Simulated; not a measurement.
Q: ZrAg in space group P4/nmm (No. 129; Zr on 2c, Ag on 2c) is relaxed with the unnamed program at the r²SCAN level (PAW). What lattice parameters of the conventional cell result?

A: a = 3.479 Å, c = 6.611 Å.

Q: Give the free coordinates with the occupied sites.

A: In one choice of origin and axes:

| atom | site | symmetry | x | y | z |
|---|---|---|---|---|---|
| Zr | 2c | 4mm | 0.5000 | 0.0000 | 0.1444 |
| Ag | 2c | 4mm | 0.0000 | 0.5000 | 0.3874 |

The workflow started from a Materials Project entry (that database holds measured and hypothetical structures alike); the Crystallography Open Database files this formula in space group No. 129, but the cells were not matched. Whether it is the stable phase at ambient conditions was not checked. Symmetry was held in the r²SCAN relaxation; its stability against distortions is not shown here. The run is not spin-polarised. Axis ratios of metals converge slowly with the k-mesh, so a and c are less sure than the volume.

Potentials: the later of the program's two PAW sets.
